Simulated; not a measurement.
MgGa2O4:
```cif
data_Ga4Mg2O8
_chemical_formula_sum 'Ga4 Mg2 O8'
_space_group_name_H-M_alt 'P 1'
_space_group_IT_number 1
_cell_length_a 5.91138
_cell_length_b 5.91138
_cell_length_c 5.91138
_cell_angle_alpha 60.000
_cell_angle_beta 60.000
_cell_angle_gamma 60.000
loop_
_space_group_symop_operation_xyz
  'x, y, z'
loop_
_atom_site_label
_atom_site_type_symbol
_atom_site_fract_x
_atom_site_fract_y
_atom_site_fract_z
_atom_site_occupancy
Ga1 Ga 0.62500 0.62500 0.62500 1
Ga2 Ga 0.12500 0.62500 0.62500 1
Ga3 Ga 0.62500 0.12500 0.62500 1
Ga4 Ga 0.62500 0.62500 0.12500 1
Mg1 Mg 0.25000 0.25000 0.25000 1
Mg2 Mg 0.00000 0.00000 0.00000 1
O1 O 0.86375 0.86375 0.86375 1
O2 O 0.40874 0.86375 0.86375 1
O3 O 0.86375 0.40874 0.86375 1
O4 O 0.86375 0.86375 0.40874 1
O5 O 0.38625 0.38625 0.38625 1
O6 O 0.84126 0.38625 0.38625 1
O7 O 0.38625 0.84126 0.38625 1
O8 O 0.38625 0.38625 0.84126 1
```

Relaxed with PBEsol. Plane-wave PAW PBEsol gives a gap of 3.28 eV.

What gap does HSE06 give on the same cell (PAW)?

5.07 eV, 1.79 eV more. The hybrid was solved on a coarser mesh and at special points; its gap is the smallest among all of these.

| k | v1 PBEsol | c1 PBEsol | v1 HSE06 | c1 HSE06 |
|---|---|---|---|---|
| Γ | 0.00 | 3.28 | 0.00 | 5.07 |
| X | -0.12 | 6.58 | (withheld) | (withheld) |
| L | -0.08 | 5.81 | (withheld) | (withheld) |
| W | -0.29 | 6.94 | (withheld) | (withheld) |
| K | -0.08 | 6.66 | (withheld) | (withheld) |

Top valence (v1) and lowest conduction level (c1) in eV from each method's valence maximum (which need not be a listed point): supply the withheld HSE06 values.


- K, v1 HSE06: -0.08
- K, c1 HSE06: 8.67
- W, v1 HSE06: -0.30
- W, c1 HSE06: 8.99
- L, v1 HSE06: -0.08
- L, c1 HSE06: 7.72
- X, v1 HSE06: -0.13
- X, c1 HSE06: 8.55

Cost on shared cores: the PBEsol run (SCF on a 6×6×6 mesh, then bands and DOS) about 70 core-seconds (a rough figure), the HSE06 run (SCF on 4×4×4, then a few points) roughly 8 core-minutes; the tasks are unlike.

Space group Fd-3m (spinel). The cell was relaxed with PBEsol under the symmetry of its start; of distortions, only those at the zone centre were tested. Spin–orbit coupling is left out wherever it is not named.

Potentials: the later of the program's two PAW sets.
